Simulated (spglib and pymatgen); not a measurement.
CsH: cubic, a = 6.3825 Å, b = 6.3825 Å, c = 6.3825 Å, α = 90.00°, β = 90.00°, γ = 90.00°.

Give the spacings of the planes (2 -1 3) and (122) and the angle between them.

d(2 -1 3) = 1.706 Å, d(122) = 2.128 Å, angle between normals 57.7°; both lie in the zone [-8 -1 5].

Give the spacings of the planes (001) and (2 -2 1) and the angle between them.

d(001) = 6.383 Å, d(2 -2 1) = 2.128 Å, angle between normals 70.5°; both lie in the zone [110].

Give the spacings of the planes (3 0 -1) and (-1 -1 3) and the angle between them.

d(3 0 -1) = 2.018 Å, d(-1 -1 3) = 1.924 Å, angle between normals 124.9°; both lie in the zone [-1 -8 -3].

Structure: Materials Project mp-1057286, relaxed with DFT. Worked out with spglib and pymatgen to 0.01 Å.
